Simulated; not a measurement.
PbS (rock salt)

```yaml
crystal:
  lattice:
    - [0.00000, 3.00459, 3.00459]
    - [3.00459, 0.00000, 3.00459]
    - [3.00459, 3.00459, 0.00000]
  atoms:
    - { symbol: Pb, position: [0.00000, 0.00000, 0.00000] }
    - { symbol: S, position: [0.50000, 0.50000, 0.50000] }
```

Level of theory: PBE (plane waves to 420 eV, PAW, scalar-relativistic). Harmonic phonons by density-functional perturbation theory on a 10×10×10 k mesh, in cm⁻¹; i marks imaginary ones, q is in fractions of the reciprocal vectors of the cell shown, and the three acoustic modes at Γ are left out. The non-analytic (LO-TO) term is not included, so polar modes at Γ have their transverse values. PbS was relaxed with its symmetry unable to fall. Spin-orbit coupling is left out, though Pb is heavy. The relaxation of PbS began in P3_121 and ended in this group.

Q: Is the structure dynamically stable at Γ, L = (0.5, 0.0, 0.0), X = (0.5, 0.5, 0.0)?

A: No imaginary mode at these points (lowest 36 cm⁻¹ at X = (0.5, 0.5, 0.0)); other wave vectors were not tested.

Q: List the wavenumbers at Γ, L = (0.5, 0.0, 0.0), X = (0.5, 0.5, 0.0), with degeneracies.

A: 
| q | wavenumbers (cm⁻¹) |
|---|---|
| Γ | 41 (×3) |
| L = (0.5, 0.0, 0.0) | 48 (×2), 103, 183 (×2), 226 |
| X = (0.5, 0.5, 0.0) | 36 (×2), 46, 84 (×2), 105 |
